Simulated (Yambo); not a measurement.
Yambo run on GeS₂ (space group P4_2/nmc, No. 137). The wavefunctions come from this Quantum ESPRESSO step (PBE, PseudoDojo stringent norm-conserving files, scalar-relativistic):

```
&CONTROL
  calculation = 'nscf'
  pseudo_dir = './pseudo'
  outdir = './out'
/
&SYSTEM
  ibrav = 0
  nat = 6
  ntyp = 2
  ecutwfc = 124.0
  ecutrho = 496.0
  occupations = 'fixed'
  force_symmorphic = .true.
  nbnd = 459
/
&ELECTRONS
  conv_thr = 6.000000000000001e-09
  diago_full_acc = .true.
  diago_thr_init = 1e-08
/
ATOMIC_SPECIES
S 32.0600 S.upf
Ge 72.6300 Ge.upf
CELL_PARAMETERS angstrom
  3.488273028000   0.000000000000   0.000000000000
  0.000000000000   3.488273028000   0.000000000000
  0.000000000000   0.000000000000  10.826002023000
ATOMIC_POSITIONS crystal
S   0.000000000000   0.500000000000   0.868486405400
S   0.000000000000   0.500000000000   0.368486405400
S   0.500000000000   0.000000000000   0.631513594600
S   0.500000000000   0.000000000000   0.131513594600
Ge   0.000000000000   0.000000000000   0.500000000000
Ge   0.500000000000   0.500000000000   0.000000000000
K_POINTS automatic
4 4 1 0 0 0
```

Yambo input:

```
rim_cut
gw0
dyson
el_el_corr
HF_and_locXC
ppa
em1d
RandQpts= 1000000
RandGvec= 1 Ry
EXXRLvcs= 124 Ry
VXCRLvcs= 496 Ry
Chimod= "HARTREE"
% BndsRnXp
 9 | 458 |
%
NGsBlkXp= 12 Ry
% LongDrXp
 1.0 | 1.0 | 1.0 |
%
PPAPntXp= 27.2114 eV
% GbndRnge
 1 | 458 |
%
GTermKind= "BG"
DysSolver= "n"
ExtendOut
% QPkrange
 1 | 1 | 34 | 35 |
 3 | 3 | 34 | 35 |
 6 | 6 | 34 | 35 |
%
```

k points by index: 1 = Γ, 3 = X, 6 = M.

Resulting energies as the program prints them:

```
#    K-point    Band    Eo [eV]    E [eV]    E-Eo [eV]    Vxc [eV]    Vnlxc [eV]    Sc|Eo [eV]    Sc|E [eV]    dSc/dw|Eo [eV]    Re(Z)    Im(Z)
#
    1    34    -0.136122    -1.072681    -0.936559    -13.51429    -16.47124    1.745556    2.020400    -7.984572    0.773137    -0.001464
    1    35    1.091765    1.419641    0.327876    -13.09277    -8.874826    -3.805683    -3.890066    -7.001108    0.795362    -0.001329
    3    34    0.000000    -0.984886    -0.984886    -13.38663    -16.59329    1.929823    2.221765    -8.065108    0.771371    -0.001519
    3    35    1.661510    2.007765    0.346254    -13.10439    -8.815871    -3.852669    -3.942263    -7.038969    0.794483    -0.001336
    6    34    -1.779763    -2.868508    -1.088745    -12.17749    -16.02027    2.422343    2.754038    -8.289614    0.766495    -0.879678E-3
    6    35    1.881690    2.213983    0.332293    -12.68968    -8.476968    -3.794010    -3.880421    -7.074001    0.793671    -0.001352
```
(The two width columns are left out.) Convergence of these settings isn't established.

Spin-orbit coupling is not included.

Geometry relaxed with PBE+D3(BJ).

The structure is a Materials Project entry; no match was found in the copy of COD used, and its stability was not checked.
